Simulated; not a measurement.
Unnamed-code input:

Unnamed-code input:
```yaml
crystal:
  lattice:
    - [0.0, 3.5064335445, 3.5064335445]
    - [3.5064335445, 0.0, 3.5064335445]
    - [3.5064335445, 3.5064335445, 0.0]
  atoms:
    - { symbol: Rb, position: [0.0, 0.0, 0.0] }
    - { symbol: Br, position: [0.5, 0.5, 0.5] }
kpoints:
  mp_grid: { grid: [7, 7, 7] }
basis: { xc_grid: 2 }
hamiltonian:
  xc: pbe
  pseudopotentials: { kind: paw }
scf:
  occupations: { method: gaussian, width: 0.01 }
relax:
  f_tol: 0.01
  max_steps: 60
  cell: { stress_tol: 0.004 }
output: { eigenvalues: true }
```

Output (shortened):

```
Relaxation: its limit of steps is 60 (relax.max_steps)
Pseudopotentials: kind: paw
Pseudopotential: Rb, paw, valence charge 9
Pseudopotential: Br, paw, valence charge 7
Functional definition: PBE
Crystal: 2 atoms, lattice volume = 86.224 Å³
Basis set: ecut = 420 eV, 1687 PW (Γ), exchange–correlation on 72×72×72 points (8 copies of the dense FFT grid, shifted against one another)
Bands: 12, of which v1, the nominal top of the filled ones, is band 8 counted from 1 (7 counted from 0)
Symmetry: 48 space group operations
Space group: Fm-3m (ITA 225), of the structure as read, at distance tolerance 4.4e-5 Å
k-points: 20 of 343
Initial wavefunctions: pseudopotential atomic-orbital guess
Eigensolver: davidson
Functional: x = pbe(κ = 0.804, μ = 0.2195149727645171), c = pbe(β = 0.06672455060314922)
SCF iter   1: F=—  HF=-6054.070308 eV  |F-HF|=—  |Δ(HF+E_count)|=         —  Δρ=1.83e-4  dr2=4.86e-5  ethr=1.77e-3  ⟨swp⟩=7.9  Hψ=1735  notcnv=0
all-band conjugate gradients solve this SCF's bands
preconditioner: auto → none
SCF iter   2: F=—  HF=-6054.070530 eV  |F-HF|=—  |Δ(HF+E_count)|=   2.22e-4  Δρ=1.28e-4  dr2=3.39e-5  ethr=3.04e-7  ⟨swp⟩=3.5  Hψ=856  notcnv=0
SCF iter   3: F=—  HF=-6054.070565 eV  |F-HF|=—  |Δ(HF+E_count)|=   3.50e-5  Δρ=1.80e-4  dr2=5.04e-5  ethr=2.12e-7  ⟨swp⟩=2.0  Hψ=457  notcnv=0
SCF iter   4: F=—  HF=-6054.070547 eV  |F-HF|=—  |Δ(HF+E_count)|=   1.86e-5  Δρ=4.08e-5  dr2=1.89e-6  ethr=2.12e-7  ⟨swp⟩=2.0  Hψ=364  notcnv=0
iter 5 did not close the SCF: its close was put off for the readings that it lacked (scf_convergence_deferred on its scf_iter line)
SCF iter   5: F=-6054.070547 eV  HF=-6054.070547 eV  |F-HF|=8.52e-9  |Δ(HF+E_count)|=   4.07e-7  Δρ=2.22e-6  dr2=7.26e-9  ethr=1.18e-8  ⟨swp⟩=2.0  Hψ=380  notcnv=0
SCF iter   6: F=-6054.070547 eV  HF=-6054.070547 eV  |F-HF|=4.50e-9  |Δ(HF+E_count)|=   1.71e-8  Δρ=2.12e-6  dr2=6.20e-9  ethr=4.54e-11  ⟨swp⟩=2.5  Hψ=874  notcnv=0
SCF 1 converged in 6 iterations: F = -6054.070547 eV  dr2 = 6.20e-9
relax step   1: F+E_penalty+E_count = -6054.07054697 eV  Δ(F+E_penalty+E_count) = +0.000e0 eV  max|allowed force component| = 0.0 eV/Å  Δτ_max = 0.0000 Å  P = +0.025 GPa  Ω = 86.224 Å³  (6 SCF iters, dr2 threshold 1.00e-7 eV, accepted)
density extrapolation: transplant  |δρ|_rms = 1.499e-2 e/Å³  SAD shift = 2.455e-4 e/Å³
Crystal: 2 atoms, lattice volume = 86.295 Å³
Initial density: handed on by an earlier stage of this run
Initial wavefunctions: those handed on with the density
iter 1 solved again at ethr=4.66e-9 eV; its pass at ethr=3.10e-3 eV (dr2=7.45e-7 eV) is discarded
SCF iter   1: F=—  HF=-6054.070554 eV  |F-HF|=—  |Δ(HF+E_count)|=         —  Δρ=1.61e-5  dr2=6.26e-7  ethr=4.66e-9  ⟨swp⟩=3.5  Hψ=1930  notcnv=0
preconditioner: auto → none
SCF iter   2: F=—  HF=-6054.070554 eV  |F-HF|=—  |Δ(HF+E_count)|=   1.29e-7  Δρ=7.57e-6  dr2=5.39e-8  ethr=3.91e-9  ⟨swp⟩=2.6  Hψ=371  notcnv=0
SCF iter   3: F=—  HF=-6054.070554 eV  |F-HF|=—  |Δ(HF+E_count)|=   5.61e-9  Δρ=3.13e-6  dr2=9.12e-9  ethr=3.37e-10  ⟨swp⟩=2.1  Hψ=345  notcnv=0
SCF iter   4: F=-6054.070554 eV  HF=-6054.070554 eV  |F-HF|=4.05e-10  |Δ(HF+E_count)|=   6.22e-9  Δρ=6.25e-7  dr2=5.49e-10  ethr=1.01e-11  ⟨swp⟩=5.0  Hψ=895  notcnv=0
SCF 2 converged in 4 iterations: F = -6054.070554 eV  dr2 = 5.49e-10
relax step   2: F+E_penalty+E_count = -6054.07055427 eV  Δ(F+E_penalty+E_count) = -7.296e-6 eV  max|allowed force component| = 0.0 eV/Å  Δτ_max = 0.0000 Å  P = +0.016 GPa  Ω = 86.295 Å³  energy of the carried Pulay correction = -1.850e-6 eV  (4 SCF iters, dr2 threshold 1.62e-9 eV, accepted)
density extrapolation: transplant  |δρ|_rms = 1.498e-2 e/Å³  SAD shift = 3.900e-4 e/Å³
Crystal: 2 atoms, lattice volume = 86.408 Å³
iter 1 solved again at ethr=1.06e-8 eV; its pass at ethr=3.10e-3 eV (dr2=1.70e-6 eV) is discarded
SCF iter   1: F=—  HF=-6054.070557 eV  |F-HF|=—  |Δ(HF+E_count)|=         —  Δρ=2.32e-5  dr2=1.36e-6  ethr=1.06e-8  ⟨swp⟩=3.5  Hψ=1928  notcnv=0
preconditioner: auto → none
SCF iter   2: F=—  HF=-6054.070557 eV  |F-HF|=—  |Δ(HF+E_count)|=   3.83e-7  Δρ=1.18e-5  dr2=1.34e-7  ethr=8.52e-9  ⟨swp⟩=2.5  Hψ=361  notcnv=0
SCF iter   3: F=—  HF=-6054.070557 eV  |F-HF|=—  |Δ(HF+E_count)|=   1.54e-8  Δρ=4.92e-6  dr2=2.28e-8  ethr=8.36e-10  ⟨swp⟩=2.2  Hψ=345  notcnv=0
SCF iter   4: F=—  HF=-6054.070557 eV  |F-HF|=—  |Δ(HF+E_count)|=   1.51e-8  Δρ=1.32e-6  dr2=2.44e-9  ethr=1.43e-10  ⟨swp⟩=2.5  Hψ=338  notcnv=0
SCF iter   5: F=-6054.070557 eV  HF=-6054.070557 eV  |F-HF|=1.15e-10  |Δ(HF+E_count)|=   1.51e-9  Δρ=2.23e-7  dr2=6.34e-11  ethr=3.82e-12  ⟨swp⟩=5.0  Hψ=893  notcnv=0
SCF 3 converged in 5 iterations: F = -6054.070557 eV  dr2 = 6.34e-11
relax step   3: F+E_penalty+E_count = -6054.07055687 eV  Δ(F+E_penalty+E_count) = -2.606e-6 eV  max|allowed force component| = 0.0 eV/Å  Δτ_max = 0.0000 Å  P = +0.000 GPa  Ω = 86.408 Å³  energy of the carried Pulay correction = -4.790e-6 eV  (5 SCF iters, dr2 threshold 6.11e-10 eV, accepted)
Crystal: 2 atoms, lattice volume = 86.408 Å³
Initial wavefunctions: pseudopotential atomic-orbital guess (no wavefunctions were taken with the density)
iter 1 solved again at ethr=1.84e-6 eV; its pass at ethr=3.10e-3 eV (dr2=2.94e-4 eV) is discarded
SCF iter   1: F=—  HF=-6054.070560 eV  |F-HF|=—  |Δ(HF+E_count)|=         —  Δρ=2.20e-6  dr2=1.32e-9  ethr=1.84e-6  ⟨swp⟩=3.3  Hψ=2452  notcnv=0
preconditioner: auto → none
SCF iter   2: F=—  HF=-6054.070561 eV  |F-HF|=—  |Δ(HF+E_count)|=   9.26e-7  Δρ=1.18e-6  dr2=4.54e-10  ethr=8.22e-12  ⟨swp⟩=4.8  Hψ=766  notcnv=0
SCF iter   3: F=—  HF=-6054.070561 eV  |F-HF|=—  |Δ(HF+E_count)|=  2.55e-11  Δρ=7.75e-7  dr2=1.84e-10  ethr=2.84e-12  ⟨swp⟩=1.0  Hψ=240  notcnv=0
SCF iter   4: F=—  HF=-6054.070561 eV  |F-HF|=—  |Δ(HF+E_count)|=  4.37e-11  Δρ=1.27e-7  dr2=8.62e-12  ethr=1.15e-12  ⟨swp⟩=2.0  Hψ=380  notcnv=0
SCF iter   5: F=—  HF=-6054.070561 eV  |F-HF|=—  |Δ(HF+E_count)|=  1.82e-12  Δρ=7.19e-8  dr2=1.73e-12  ethr=5.39e-14 (applied; sched 1.00e-12)  ⟨swp⟩=2.8  Hψ=395  notcnv=0
SCF iter   6: F=—  HF=-6054.070561 eV  |F-HF|=—  |Δ(HF+E_count)|=  3.64e-12  Δρ=5.13e-8  dr2=7.87e-13  ethr=1.08e-14 (applied; sched 1.00e-12)  ⟨swp⟩=1.0  Hψ=240  notcnv=0
SCF iter   7: F=—  HF=-6054.070561 eV  |F-HF|=—  |Δ(HF+E_count)|=  9.09e-13  Δρ=2.46e-8  dr2=1.76e-13  ethr=4.92e-15 (applied; sched 1.00e-12)  ⟨swp⟩=1.0  Hψ=240  notcnv=0
SCF iter   8: F=-6054.070561 eV  HF=-6054.070561 eV  |F-HF|=0.00e0  |Δ(HF+E_count)|=  9.09e-13  Δρ=1.11e-8  dr2=3.51e-14  ethr=1.00e-12  ⟨swp⟩=4.0  Hψ=755  notcnv=0
SCF 4 converged in 8 iterations: F = -6054.070561 eV  dr2 = 3.51e-14
relax step   4: F+E_penalty+E_count = -6054.07056125 eV  Δ(F+E_penalty+E_count) = -4.377e-6 eV  max|allowed force component| = 0.0 eV/Å  Δτ_max = 0.0000 Å  P =  0.000 GPa  Ω = 86.408 Å³  stress off target by 1.68e-7 GPa  SCF on the basis re-selected at this cell (its energy is not comparable with the rows above)  (8 SCF iters)
basis re-selected at this cell: Δ(F+E_penalty+E_count) = -4.377e-6 eV, ΔP =  0.000 GPa vs the last step
the relaxation is at rest under the 48 symmetry operations that the run kept from its start: a minimum is not shown …
SCF converged after 8 iterations
Stability not checked (too_few_readings)
Free energy (F): -6054.070561 eV
Harris-Foulkes:  -6054.070561 eV  (|F-HF|=0.00e0)
Internal energy: -6054.070561 eV  (E = F + TS)
E sigma→0 (E₀):  -6054.070561 eV
Fermi energy:    2.857923 eV
--- Per-component energies (eV) ---
  E_band       = -115.238762
  E_kinetic    = 326.590862
  E_local      = -827.010647  (includes V_loc(G=0)·N_el)
  E_nonlocal   = 243.229558
  E_hartree    = 216.011582
  E_xc         = -395.986126
  E_vxc        = -241.579981  (∫ρ·V_xc dr)
  E_paw        = -4864.554099  (= ΣΔE_a)
  E_vpaw       = -48.491717  (= ΣTr[D̂ρ^β])
  E_aug_tail   = -0.000001  (compensation charges beyond the density's cutoff)
  E_ewald      = -752.351691
  E_smearing   =  0.000000  (= −TS)
  E_closure    =  0.000000  (closes the sum)
  Σ components = -6054.070561   (vs F -6054.070561, Δ=0.00e0)
  [band-id]    e_kinetic+e_local+e_nonlocal+2·e_hartree+e_vxc+e_vpaw+e_augmentation_tail = -115.238762   (vs E_band -115.238762, Δ=-8.58e-8)
--- Forces (eV/Å), atoms counted from 1 ---
  atom   1  Rb     0.00000000     0.00000000     0.00000000
  atom   2  Br     0.00000000     0.00000000     0.00000000
  max |Σ_I F_I| component: 0.0 eV/Å
--- Stress (GPa, compression-positive) ---
        0.000000       0.000000       0.000000
        0.000000       0.000000       0.000000
        0.000000       0.000000       0.000000
  P = ⅓ Tr σ =  0.0000 GPa ( 0.000 kbar)
  The stress holds the Pulay correction. Without it, at fixed plane waves, as pw.x and ABINIT print it: P = -0.0041 GPa
  The stress includes an estimate of the error left by incomplete SCF convergence (largest component 0.0000 GPa).
--- Band table (eV; the first three rows and the last of 20) ---
  k-point 0: bands = ["-23.8085", "-11.3512", "-7.8763", "-7.8763", "-7.8763", "0.7627", "0.7627", "0.7627", "4.9531", "8.0171", "8.0171", "8.0171"]
  k-point 1: bands = ["-23.8073", "-11.3566", "-7.8776", "-7.8776", "-7.8705", "0.5577", "0.7036", "0.7036", "5.4009", "7.8964", "8.2422", "8.2422"]
  k-point 2: bands = ["-23.8046", "-11.3686", "-7.8805", "-7.8805", "-7.8577", "0.1781", "0.5769", "0.5769", "6.4166", "7.8687", "8.8815", "8.8815"]
  k-point 19: bands = ["-23.8004", "-11.3308", "-7.9773", "-7.9479", "-7.8693", "0.2890", "0.4125", "0.4802", "7.4859", "8.1182", "8.7792", "9.1651"]
  band table: 12 of 12 bands, residual norms ≤ 1.0e-3 eV
--- Relaxed structure (3 steps of the walk, 3 accepted, 1 SCFs on fresh bases) ---
  F+E_penalty+E_count = -6054.07056125 eV   max|allowed force component| = 0.0 eV/Å   (the final SCF, on the basis selected at the relaxed cell)
to start a new deck from the relaxed geometry:
  cell:  # Å, volume = 86.4084 Å³
    - [0.0, 3.5089351484634674, 3.5089351484634674]
    - [3.5089351484634674, 0.0, 3.5089351484634674]
    - [3.5089351484634674, 3.5089351484634674, 0.0]
  atoms:
    - { symbol: Rb, position: [0.0, 0.0, 0.0] }
    - { symbol: Br, position: [0.5, 0.5, 0.5] }
```

Cost: around 4 core-seconds (rough) on shared cores.

Symmetry was held in the PBE relaxation. Spin–orbit coupling is left out wherever it is not named.

Potentials: the later of the program's two PAW sets.

The unnamed code is a plane-wave DFT program.
